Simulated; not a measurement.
The relaxed structure here is a generated cell of SiNi: the first start was made by placing the elements on the sites of a structure type, and the end was not matched to a known phase here, so it may be hypothetical. Known forms of SiNi include space group No. 62.

One stationary structure of SiNi. Method: PBEsol (plane waves to 420 eV, PAW, scalar-relativistic).

```
CELL_PARAMETERS angstrom
      3.11772     0.00000     0.00000
      0.00000     3.11772     0.00000
      0.00000     0.00000     4.66626
ATOMIC_POSITIONS crystal
  Si 0.00000 0.50000 0.34315
  Si 0.50000 0.00000 0.65685
  Ni 0.00000 0.50000 0.84360
  Ni 0.50000 0.00000 0.15640
```

Task: Determine the symmetry and give the standard cell with its independent sites.

Result: Space group P4/nmm, origin choice 1 (No. 129); a = b = 3.118 Å, c = 4.666 Å, α = β = γ = 90.00°

```json
[
 {"atom": "Si", "site": "2c", "symmetry": "4mm", "x": "0.0000", "y": "0.5000", "z": "0.3432"},
 {"atom": "Ni", "site": "2c", "symmetry": "4mm", "x": "0.5000", "y": "0.0000", "z": "0.1564"}
]
```

Task: Give the shortest distances between elements (the closest pairs, up to four, under 3.6 Å).

Result: Ni–Si 2.33 Å; Ni–Ni 2.64 Å; Si–Si 2.65 Å.

- Volume per atom: 11.34 Å³
- Band gap: no gap (metallic)
- Density of states at the Fermi level: about 0.27 states/eV/atom (0.05 eV Fermi–Dirac broadening, 15×15×10 k-mesh)
- Magnetic moment: zero (the starting moments vanished)

No spin polarisation in the result: the starting moments vanished. A magnetic state may lie lower.

The run could not lose the symmetry of its start, so the end can be a saddle point.
